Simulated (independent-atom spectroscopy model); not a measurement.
**X-ray reflectivity of TiO₂ / MgF₂ / Cu / AlN / SrTiO₃**

Simulated: specular X-ray reflectivity by Parratt recursion with Névot-Croce roughness and Henke factors; no beam divergence or background; θ is the grazing angle of incidence, not 2θ. Photon energy 8047.8 eV; layers from the top.

```csv
layer,density (g/cm³),thickness (nm),roughness of its top (nm)
TiO₂,4.03,9.69,0.19
MgF₂,3.14,4.29,0.46
Cu,7.94,14.8,0.5
AlN,3.05,1.72,0.31
SrTiO₃,5.12,substrate,0.22
```

(θ (°), log₁₀ R): (0.080, -0.01), (0.110, -0.02), (0.140, -0.02), (0.170, -0.03), (0.200, -0.04), (0.230, -0.05), (0.260, -0.08), (0.290, -0.12), (0.320, -0.27), (0.350, -0.49), (0.380, -0.33), (0.410, -0.44), (0.440, -0.85), (0.470, -1.82), (0.500, -1.96), (0.530, -1.94), (0.560, -2.24), (0.590, -1.88), (0.620, -1.64), (0.650, -1.71), (0.680, -2.11), (0.710, -2.73), (0.740, -2.38), (0.770, -2.18), (0.800, -2.35), (0.830, -2.87), (0.860, -2.92), (0.890, -2.55), (0.920, -2.54), (0.950, -2.91), (0.980, -4.05), (1.010, -3.13), (1.040, -2.75), (1.070, -2.78), (1.100, -3.17), (1.130, -3.69), (1.160, -3.20), (1.190, -2.98), (1.220, -3.12), (1.250, -3.77), (1.280, -4.17), (1.310, -3.32), (1.340, -3.11), (1.370, -3.22), (1.400, -3.67), (1.430, -4.09), (1.460, -3.69), (1.490, -3.57), (1.520, -3.87), (1.550, -5.06)

The reflectivity stays below one half from 0.35° on. Away from its ends the grid shows 9 minima deeper than 0.02 in log₁₀ R, and log₁₀ R is -5.1 at 1.55°.
